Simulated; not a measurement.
Data:

TiO₂:
```
TiO2
1.0
    4.49842     0.00000     0.00000
    0.00000     5.43981     0.00000
    0.00000     0.00000     4.84116
Ti O
4 8
Direct
  0.50000   0.67403   0.75000
  0.50000   0.32597   0.25000
  0.00000   0.82597   0.25000
  0.00000   0.17403   0.75000
  0.72844   0.61768   0.08143
  0.27156   0.38232   0.91857
  0.77156   0.88232   0.58143
  0.22844   0.11768   0.41857
  0.22844   0.88232   0.91857
  0.77156   0.11768   0.08143
  0.27156   0.61768   0.41857
  0.72844   0.38232   0.58143
```

This is the LDA-relaxed structure. x, y and z are the axes in which the lattice vectors are written.

Task: All from plane-wave PAW LDA, unless another level is named. Predict the electronic dielectric constant ε∞ (DFPT).

Result: 8.09 (xx), 6.66 (yy), 7.66 (zz).

Task: What about the static dielectric constant ε0 (ions relaxed, cell fixed)?

Result: 73.7 (xx), 32.1 (yy), 72.8 (zz).

Task: What about the Born charges (a third of the trace)?

Result: Ti +6.28, O -3.14 e.

Space group Pbcn. This is a known high-pressure phase of the composition, computed here at zero pressure and temperature. Symmetry was held in the LDA relaxation; of distortions, only those at the zone centre were tested. The run is not spin-polarised.

Potentials: the later of the program's two PAW sets.
